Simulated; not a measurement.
YOF in space group R-3m (No. 166; Y on 6c, O on 6c, F on 6c) is relaxed with LDA (plane waves, PAW). What lattice parameters of the conventional cell result?

a = 3.738 Å, c = 18.573 Å.

Give the free coordinates with the occupied sites.

In one choice of origin and axes:

| atom | site | symmetry | x | y | z |
|---|---|---|---|---|---|
| Y | 6c | 3m | 0.0000 | 0.0000 | 0.2582 |
| O | 6c | 3m | 0.0000 | 0.0000 | 0.3788 |
| F | 6c | 3m | 0.0000 | 0.0000 | 0.1304 |

Is it a metal or does it have a gap at this level?

A gap of 4.96 eV.

The first step of the workflow began from a Materials Project structure, measured or hypothetical; the Crystallography Open Database files this formula in space group No. 166, but the cells were not matched. Whether it is the stable phase at ambient conditions was not checked. Symmetry was held in the LDA relaxation; whether a distortion lowers the energy is not shown. No spin polarisation was allowed. Scalar-relativistic: spin–orbit coupling is off unless named, which matters more the heavier the elements.

Potentials: the earlier of the program's two PAW sets. The files were generated under PBE; for other functionals the program regenerates the frozen cores, and for LDA and PBEsol the local potential too.
